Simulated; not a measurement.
NaCl (rock salt, Fm-3m) at seven volumes, the unnamed program at the r²SCAN level (PAW), scaled uniformly. One row is withheld.

```
V (Å³/atom)  P (GPa)  gap on the k-mesh (eV)
-----------  -------  ----------------------
20.055          3.25                    6.40
20.716          1.97                    6.25
21.377          0.90                    6.10
22.038          0.00                    5.97
22.699         -0.76                    5.85
23.360             ?                       ?
24.021         -1.93                    5.63
```

### Question
Fit the shown pressures and predict the withheld one.

### Answer
P = (3/2)B₀(x^(7/2) − x^(5/2))[1 + (3/4)(B′ − 4)(x − 1)] with x = (V₀/V)^(2/3). Least squares on the six rows gives V₀ = 22.037 Å³/atom, B₀ = 27.5 GPa, B′ = 4.79. At V = 23.360, x = 0.9619 and P = -1.39 GPa. The run itself gave -1.39 GPa.

### Question
Do the same for the gap.

### Answer
A parabola in y = ln(V/V₀) gives E_g = 5.97 + (-4.2)y + (3)y² eV; at y = 0.0583 that is 5.74 eV. The run gave 5.73 eV.

The cell was relaxed with r²SCAN under the symmetry of its start; of distortions, only those at the zone centre were tested.

Potentials: the earlier of the program's two PAW sets. The files were generated under PBE; for other functionals the program regenerates the frozen cores, and for LDA and PBEsol the local potential too.
